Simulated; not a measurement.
Crystals of one structure type (rock salt) and one family of elements, relaxed and computed with PBE (plane waves, PAW).

| crystal | V (Å³/atom) | highest Γ mode, no LO–TO term (cm⁻¹) |
|---|---|---|
| RbF | 23.68 | 132 |
| LiI | 27.26 | 117 |
| NaBr | 27.48 | ? |
| CsCl | 44.30 | 86 |
| RbI | 52.48 | 65 |

**Question.** Fit a straight line to ln ω against ln V and predict the withheld value.

**Answer.** Least squares on the 4 shown rows: ln ω = -0.82 × ln V + (7.484), with a scatter of 5 %. For NaBr this gives 118. The run itself gave 122, within the scatter.

Not the usual ambient phase: CsCl, rock salt. All cells were relaxed under the symmetry of their starts (and spin orders); stability against distortions was not tested throughout. Scalar-relativistic: spin–orbit coupling is off unless named, which matters more the heavier the elements.

Potentials: the later of the program's two PAW sets.
